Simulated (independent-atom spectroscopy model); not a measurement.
X-ray reflectivity of MgO / SiO₂

Model calculation of the specular X-ray reflectivity by Parratt recursion with Névot-Croce roughness and Henke factors; no beam divergence or background; θ is the grazing angle of incidence, not 2θ. Photon energy 6930.3 eV; layers from the top.

```
layer  density (g/cm³)  thickness (nm)  roughness of its top (nm)
  MgO             3.52             1.8                        0.6
 SiO₂              2.2       substrate                       0.44
```

(θ (°), log₁₀ R): (0.100, -0.01), (0.150, -0.01), (0.200, -0.02), (0.250, -0.11), (0.300, -0.99), (0.350, -1.37), (0.400, -1.64), (0.450, -1.86), (0.500, -2.04), (0.550, -2.20), (0.600, -2.34), (0.650, -2.46), (0.700, -2.58), (0.750, -2.69), (0.800, -2.79), (0.850, -2.89), (0.900, -2.98), (0.950, -3.08), (1.000, -3.17), (1.050, -3.26), (1.100, -3.34), (1.150, -3.43), (1.200, -3.52), (1.250, -3.61), (1.300, -3.69), (1.350, -3.78), (1.400, -3.87), (1.450, -3.96), (1.500, -4.05), (1.550, -4.14), (1.600, -4.24), (1.650, -4.33), (1.700, -4.43), (1.750, -4.53), (1.800, -4.63), (1.850, -4.73), (1.900, -4.84), (1.950, -4.95), (2.000, -5.06), (2.050, -5.18), (2.100, -5.30), (2.150, -5.43), (2.200, -5.56), (2.250, -5.70), (2.300, -5.84), (2.350, -5.99), (2.400, -6.15), (2.450, -6.32), (2.500, -6.51), (2.550, -6.71), (2.600, -6.94), (2.650, -7.20), (2.700, -7.52), (2.750, -7.92), (2.800, -8.51)

The reflectivity stays below one half from 0.3° on. Away from its ends the grid shows no minima deeper than 0.02 in log₁₀ R, and log₁₀ R is -8.5 at 2.8°.
